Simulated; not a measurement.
A starting guess for Ce:

```yaml
crystal:
  lattice:
    - [0.00000, 2.58000, 2.58000]
    - [2.58000, 0.00000, 2.58000]
    - [2.58000, 2.58000, 0.00000]
  atoms:
    - { symbol: Ce, position: [0.00000, 0.00000, 0.00000], spin: 1.0 }
```

Q: What pressure does DFT-PBEsol with PAW potentials find here?

A: -8.0 GPa.

Q: Cell and atoms are relaxed under the start's symmetry. What changes?

A: The volume shrinks by 29.9 % and the energy changes by -369 meV/atom; space group Fm-3m. Structure at the end of this first relaxation, on a coarse k-mesh:
```yaml
crystal:
  lattice:
    - [0.00000, 2.29155, 2.29155]
    - [2.29155, 0.00000, 2.29155]
    - [2.29155, 2.29155, 0.00000]
  atoms:
    - { symbol: Ce, position: [0.00000, 0.00000, 0.00000] }
```

The cell was relaxed with PBEsol under the symmetry of its start. The workflow began spin-polarised and lost its moments. The 4f shell is in the valence. No Hubbard U is applied. Scalar-relativistic: spin–orbit coupling is off unless named, which matters more the heavier the elements.

Potentials: the earlier of the program's two PAW sets. The files were generated under PBE; for other functionals the program regenerates the frozen cores, and for LDA and PBEsol the local potential too.
